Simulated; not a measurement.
Given:

MgIn2S4:
```
MgIn2S4
1.0
    0.00000     5.33080     5.33080
    5.33080     0.00000     5.33080
    5.33080     5.33080     0.00000
Mg In S
2 4 8
Direct
  0.50000   0.50000   0.50000
  0.75000   0.75000   0.75000
  0.12500   0.12500   0.12500
  0.62500   0.12500   0.12500
  0.12500   0.12500   0.62500
  0.12500   0.62500   0.12500
  0.35367   0.88211   0.88211
  0.36789   0.36789   0.89633
  0.88211   0.35367   0.88211
  0.36789   0.36789   0.36789
  0.88211   0.88211   0.88211
  0.36789   0.89633   0.36789
  0.88211   0.88211   0.35367
  0.89633   0.36789   0.36789
```

This is the LDA-relaxed structure.

Q: All from LDA in a plane-wave PAW code, unless another level is named. Predict the Born charges (a third of the trace).

A: Mg +2.32, In +3.27, S -2.22 e.

Q: What about the electronic dielectric constant ε∞ (DFPT)?

A: 6.47.

Q: Next, the static dielectric constant ε0 (ions relaxed, cell fixed)?

A: 12.0.

Space group Fd-3m (spinel). The workflow started from a Materials Project entry (that database holds measured and hypothetical structures alike); the Crystallography Open Database files this formula in space group No. 227, but the cells were not matched. Whether it is the stable phase at ambient conditions was not checked. Symmetry was held in the LDA relaxation; of distortions, only those at the zone centre were tested. Spin–orbit coupling is left out wherever it is not named.

Potentials: the later of the program's two PAW sets.
